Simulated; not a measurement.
## CmNi3 (AuCu3-type structure)

Computed with an electronic-structure code (plane waves, PAW, 420 eV cutoff): PBE, scalar-relativistic, collinear spin, 8×8×4 k-mesh, Gaussian smearing of 0.05 eV; PAW files: the program's generated set soft_2.

```yaml
crystal:
  lattice:
    - [3.88237, 0.00000, 3.88237]
    - [0.00000, 3.88237, 3.88237]
    - [0.00000, 0.00000, 7.76473]
  atoms:
    - { symbol: Cm, position: [0.00000, 0.00000, 0.00000] }
    - { symbol: Ni, position: [0.00000, 0.50000, 0.00000] }
    - { symbol: Ni, position: [0.50000, 0.50000, 0.50000] }
    - { symbol: Ni, position: [0.50000, 0.00000, 0.00000] }
    - { symbol: Cm, position: [0.00000, 0.00000, 0.50000] }
    - { symbol: Ni, position: [0.00000, 0.50000, 0.50000] }
    - { symbol: Ni, position: [0.50000, 0.50000, 0.00000] }
    - { symbol: Ni, position: [0.50000, 0.00000, 0.50000] }
```

The start was a prototype's sites filled with these elements, not a measured cell.

Magnetic state: antiferromagnetic, site spin moments Cm 6.45, -6.45 μB.

The cell is relaxed to zero pressure at this level.

Path: Γ–X–M–Γ–R–X | R–M, with Γ = (0.000, 0.000, 0.000), X = (0.000, 0.500, 0.000), M = (0.500, 0.500, 0.000), R = (1.000, 1.000, 1.000) in reciprocal vectors of the calculation's cell.

The run's cell is 2 times the crystal's primitive cell, to hold the magnetic order, so the bands are folded: in its zone Γ = R, which the primitive cell's zone keeps apart.

Q: Is it a metal or an insulator, and if it has a gap, where are the band edges on this path?

A: A metal: bands cross the Fermi level.

Bands as a text map, energy in eV from the Fermi level (dashes), each leg drawn with the same width, + spin up, o spin down, # both:
```
  3.71 |   #     #  #    # #  # ## #  # #      #     
  3.43 |#########    #########      #################
  3.14 | ## #   ##  ##    ### # ## # ###     #       
  2.86 |#### #    ##     ##### #  # #####   ######   
  2.57 |####################### ## ########### ######
  2.29 |  ##################   ####   ######  #######
  2.00 |######### ## ################################
  1.71 |#####   ###### #################### #####    
  1.43 | #   ###      #### ## ##  ## ## ####  ## ####
  1.14 |  ##                                         
  0.86 |                   #          #        ##    
  0.57 |   #              #    ####    #             
  0.29 |    #                                   #    
  0.00 |##########--#################################
 -0.29 |###### #################################### #
 -0.57 |  ###################  ####  #######  #######
 -0.86 |  ################### ###### #######  #######
 -1.14 |#############################################
 -1.43 |#############################################
 -1.71 |################# ############## ############
 -2.00 |#############################################
 -2.29 |    ###############     ##     #####    #####
 -2.57 |#############################################
 -2.86 |##   ####    #####   #  ##  #   ######   ####
 -3.14 |    ##   #  #    ##            ##       ##   
 -3.43 |   #  #   ##     ###   #  #   ###      ## #  
 -3.71 |########################  ###################
 -4.00 |          ##    #                #           
        Γ      X      M      Γ      R      XR       M
```

Without a U the 5f levels of Cm lie too near the Fermi level, so their share of the states there, and what hangs on it, is overstated. For elements this heavy, spin–orbit coupling would shift levels and gaps; it isn't included here. The run wasn't fully tested for a lower electronic state. Site moments are of spin, integrated over atomic spheres.

The run behind this (8 atoms in its input, 2 SCF iterations) took 4.9 min on 2 threads (processor not recorded). The program was a development build.
